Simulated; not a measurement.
**How far is this ScAl2 from the hull?**

Computed with DFT PBE, scalar-relativistic, plane waves, PAW. All cells share a 420 eV cutoff and Γ-centred k meshes spaced at most about 0.3 Å⁻¹ (about 0.25 or finer for metals, 2π included). No spin polarisation.

The zero of energy is the elements' standard structures at the same level; no fitted shifts are applied.

All energies are static (0 K, no zero-point motion).

The competitors are the elements and 5 reference phases of this chemical system (from databases or known types: Sc2Al, Sc3Al, ScAl, ScAl2, ScAl3), relaxed at the same level; other known phases may be missing.

The candidate was reached from: Sc and Al ordered on hcp sites.

```
Sc Al
1.0
     3.11938    0.00000    0.00000
    -1.55969    2.70147    0.00000
     0.00000    0.00000   13.77964
Sc Al
2 4
Direct
  0.66667 0.33333 0.32743
  0.66667 0.33333 0.67257
  0.33333 0.66667 0.84311
  0.33333 0.66667 0.15689
  0.33333 0.66667 0.50000
  0.66667 0.33333 0.00000
```

**Question.** Is it stable, and against what?

**Answer.** Not the lowest form: another structure of the same formula lies lower. Its formation energy is -0.115 eV/atom. The lowest competing phase at this composition is this:

| phase | space group | source | share of atoms | ΔE_f (eV/atom) |
| --- | --- | --- | --- | --- |
| ScAl2 | Fd-3m (No. 227) | Materials Project | 1.0000 | -0.483 |

The candidate lies 0.37 eV/atom above this phase. The candidate matches no cell in the subsets of the Crystallography Open Database and the Materials Project at hand. A phase this far over the hull is unlikely to be made.
